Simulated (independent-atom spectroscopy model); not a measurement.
**X-ray reflectivity of Pt / Hf / LiF / Fe / Si**

Simulated: specular X-ray reflectivity by Parratt recursion with Névot-Croce roughness and Henke factors; no beam divergence or background; θ is the grazing angle of incidence, not 2θ. Photon energy 10000 eV; layers from the top.

```tsv
layer	density (g/cm³)	thickness (nm)	roughness of its top (nm)
Pt	20.22	52.9	0.61
Hf	12.74	8.79	0.15
LiF	2.26	1.59	0.18
Fe	7.77	1.95	0.39
Si	2.33	substrate	0.65
```

```
θ (°)  log₁₀ R
 0.06    -0.01
 0.07    -0.01
 0.08    -0.01
 0.09    -0.01
  0.1    -0.01
 0.11    -0.02
 0.12    -0.02
 0.13    -0.02
 0.14    -0.02
 0.15    -0.02
 0.16    -0.02
 0.17    -0.03
 0.18    -0.03
 0.19    -0.03
  0.2    -0.03
 0.21    -0.03
 0.22    -0.04
 0.23    -0.04
 0.24    -0.04
 0.25    -0.04
 0.26    -0.05
 0.27    -0.05
 0.28    -0.05
 0.29    -0.05
  0.3    -0.06
 0.31    -0.06
 0.32    -0.07
 0.33    -0.07
 0.34    -0.07
 0.35    -0.08
 0.36    -0.09
 0.37    -0.09
 0.38    -0.10
 0.39    -0.11
  0.4    -0.12
 0.41    -0.14
 0.42    -0.16
 0.43    -0.19
 0.44    -0.24
 0.45    -0.33
 0.46    -0.44
 0.47    -0.57
 0.48    -0.67
 0.49    -0.78
  0.5    -0.86
 0.51    -0.91
 0.52    -1.04
 0.53    -1.12
 0.54    -1.10
 0.55    -1.18
 0.56    -1.36
 0.57    -1.37
 0.58    -1.29
 0.59    -1.38
  0.6    -1.62
 0.61    -1.62
 0.62    -1.47
 0.63    -1.52
 0.64    -1.77
 0.65    -1.90
```

The reflectivity stays below one half from 0.45° on. Away from its ends the grid shows 2 minima deeper than 0.02 in log₁₀ R, and log₁₀ R is -1.9 at 0.65°.
